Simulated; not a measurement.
**How far is this Zn₄S₃O from the hull?**

The calculation used an electronic-structure code, DFT PBE, scalar-relativistic, plane waves, PAW. Settings: cutoff 420 eV, Γ-centred meshes spaced at most about 0.3 Å⁻¹, and about 0.25 Å⁻¹ or finer for metals (2π included), Gaussian smearing. No spin polarisation.

Energies over the elements count from the elements' standard structures at the same level (O₂ as a molecule), with no fitted energy shifts.

These are static total energies at zero pressure. The reference form of S is held partly by dispersion forces, which this level lacks.

The competitors are the elements and 13 reference phases of this chemical system (from databases or known types, among them S3O4, S8O, SO2, SO3, SO4, Zn3S2O9, Zn5O12, ZnO), relaxed at the same level; other known phases may be missing.

The candidate was reached from: S and O ordered on rock salt sites.

```cif
data_structure
_symmetry_space_group_name_H-M 'P4/mmm'
_symmetry_Int_Tables_number 123
_cell_length_a 3.5244
_cell_length_b 3.5244
_cell_length_c 9.8954
_cell_angle_alpha 90.000
_cell_angle_beta 90.000
_cell_angle_gamma 90.000
_cell_volume 122.91
loop_
_atom_site_label
_atom_site_type_symbol
_atom_site_symmetry_multiplicity
_atom_site_Wyckoff_symbol
_atom_site_fract_x
_atom_site_fract_y
_atom_site_fract_z
_atom_site_occupancy
Zn1 Zn 2 g 0.00000 0.00000 0.79273 1
Zn2 Zn 1 c 0.50000 0.50000 0.00000 1
Zn3 Zn 1 d 0.50000 0.50000 0.50000 1
S1 S 2 h 0.50000 0.50000 0.23340 1
S2 S 1 b 0.00000 0.00000 0.50000 1
O1 O 1 a 0.00000 0.00000 0.00000 1
```

The lowest competing mixture at this composition:

| phase | space group | source | share of atoms | ΔE_f (eV/atom) |
| --- | --- | --- | --- | --- |
| ZnO | P6_3mc (No. 186) | COD | 0.2500 | -1.424 |
| ZnS | F-43m (No. 216) | COD | 0.7500 | -0.822 |

Q: What are the hull's energy here, the candidate's formation energy and its margin?

A: The hull lies at -0.972 eV/atom, the weighted sum of the last column. The candidate has -0.620 eV/atom, which is 0.35 eV/atom above it. The candidate matches no cell in the subsets of the Crystallography Open Database and the Materials Project at hand. The margin is far too high for a likely synthesis.
